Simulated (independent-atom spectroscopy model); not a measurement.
# X-ray reflectivity of MgF₂ / Si

Model calculation of the specular X-ray reflectivity by Parratt recursion with Névot-Croce roughness and Henke factors; no beam divergence or background; θ is the grazing angle of incidence, not 2θ. Photon energy 8047.8 eV; layers from the top.

```
layer  density (g/cm³)  thickness (nm)  roughness of its top (nm)
 MgF₂             2.94            46.8                       0.82
   Si             2.33       substrate                       0.26
```

(θ (°), log₁₀ R): (0.070, 0.00), (0.090, 0.00), (0.110, 0.00), (0.130, -0.01), (0.150, -0.01), (0.170, -0.01), (0.190, -0.01), (0.210, -0.01), (0.230, -0.03), (0.250, -0.20), (0.270, -0.82), (0.290, -0.92), (0.310, -1.50), (0.330, -1.33), (0.350, -1.49), (0.370, -1.94), (0.390, -1.88), (0.410, -1.83), (0.430, -2.09), (0.450, -2.42), (0.470, -2.28), (0.490, -2.24), (0.510, -2.48), (0.530, -2.80), (0.550, -2.68), (0.570, -2.59), (0.590, -2.76), (0.610, -3.10), (0.630, -3.08), (0.650, -2.91), (0.670, -2.99), (0.690, -3.31), (0.710, -3.47), (0.730, -3.26), (0.750, -3.22), (0.770, -3.45), (0.790, -3.79), (0.810, -3.66), (0.830, -3.49), (0.850, -3.58)

The reflectivity stays below one half from 0.27° on. Away from its ends the grid shows 7 minima deeper than 0.02 in log₁₀ R, and log₁₀ R is -3.6 at 0.85°.
